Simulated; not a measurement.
An input:

Input:
```yaml
crystal:
  lattice:
    - [3.0425258901, 0.0, 0.0]
    - [0.0, 3.0425258901, 0.0]
    - [0.0, 0.0, 3.7791089409]
  atoms:
    - { symbol: Hg, position: [0.0, 0.0, 0.0] }
    - { symbol: Pd, position: [0.5, 0.5, 0.5] }
kpoints:
  mp_grid: { grid: [13, 13, 11] }
hamiltonian:
  xc: r2scan
  pseudopotentials: { kind: paw }
scf:
  occupations: { method: gaussian, width: 0.1 }
relax:
  f_tol: 0.01
  max_steps: 60
  cell: { stress_tol: 0.015 }
output: { eigenvalues: true }
```

Task: How many symmetry operations and irreducible k-points will the run report?

Result: 16 operations, 168 of 1859 k-points.

Task: With a cutoff of 500 eV, how many plane waves at Γ?

Result: 877.

It took about 26 core-seconds (a rough figure) on shared server cores.

Space group P4/mmm (L1₀ or tetragonal B2). The first step of the workflow began from a Materials Project structure, measured or hypothetical; the Crystallography Open Database files this formula in space group No. 123, but the cells were not matched. Its standing as an ambient phase is unchecked. The r²SCAN relaxation kept the symmetry of its start; whether a distortion lowers the energy is not shown. No spin polarisation was allowed. Scalar-relativistic: spin–orbit coupling is off unless named, which matters more the heavier the elements.

Potentials: the later of the program's two PAW sets.

The program is a plane-wave DFT code.
